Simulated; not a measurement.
Ni:
```xyz
4
Lattice="2.4476 0.0000 0.0000 -1.2238 2.1197 0.0000 0.0000 0.0000 8.0188" Properties=species:S:1:pos:R:3 pbc="T T T"
Ni     0.0000     0.0000     0.0000
Ni     0.0000     1.4131     2.0047
Ni     0.0000     0.0000     4.0094
Ni     1.2238     0.7066     6.0141
```
Starting moments (μB, in the order of the atoms Ni Ni Ni Ni): 0.7 0.7 0.7 0.7.

Relaxed with PBEsol. Special points in fractions of this cell's reciprocal vectors: Γ (0.000, 0.000, 0.000); M (0.500, 0.000, 0.000); K (0.333, 0.333, 0.000); A (0.000, 0.000, 0.500); L (0.500, 0.000, 0.500); H (0.333, 0.333, 0.500).

Question: List the band energies nearest the Fermi level at these points for DFT-PBEsol with PAW potentials.

Answer: In eV from the Fermi level; about four levels below and three above (degenerate sets whole), none deeper than 8.9 eV; … stands for higher levels left out; points with the same levels are listed once.

| k | below | above |
|---|---|---|
| Γ ↑ | -1.01 -1.01 -0.65 -0.65 -0.57 | 5.85 14.63 … |
| M ↑ | -0.56 -0.55 -0.50 -0.49 -0.48 | 0.03 1.15 2.30 |
| K ↑ | -0.90 -0.86 -0.86 -0.70 | 4.70 4.70 5.13 |
| A ↑ | -0.81 -0.81 -0.81 -0.81 | 8.93 8.93 … |
| L ↑ | -0.58 -0.58 -0.49 -0.49 | 1.10 1.10 2.58 2.58 |
| H ↑ | -0.80 -0.80 -0.71 -0.71 | 4.79 4.79 5.30 5.30 |
| Γ ↓ | -0.57 -0.57 -0.31 -0.31 | 0.10 0.10 6.29 |
| M ↓ | -1.93 -1.56 -0.98 -0.97 | 0.12 0.14 0.17 |
| K ↓ | -0.56 -0.56 -0.12 -0.02 -0.02 | 0.06 5.00 5.00 |
| A ↓ | -0.07 -0.07 -0.07 -0.07 | 9.21 9.21 … |
| L ↓ | -0.95 -0.95 -0.19 -0.19 | 0.19 0.19 0.30 0.30 |
| H ↓ | -0.71 -0.71 -0.03 -0.03 | 0.11 0.11 5.07 5.07 |

Space group P6_3/mmc (dhcp (α-La type)). The start of the workflow was typed in or built on a structure type; the Crystallography Open Database files this formula in space group No. 194, but the cells were not matched. It is not the phase usual at ambient conditions (space group No. 225). Symmetry was held in the PBEsol relaxation; its stability against distortions is not shown here. The final state is ferromagnetic, chosen from 3 collinear starts compared on coarse meshes (ties went to the first, and starts can fall back to one state), not a proven ground state.

Potentials: the earlier of the program's two PAW sets. The files were generated under PBE; for other functionals the program regenerates the frozen cores, and for LDA and PBEsol the local potential too.
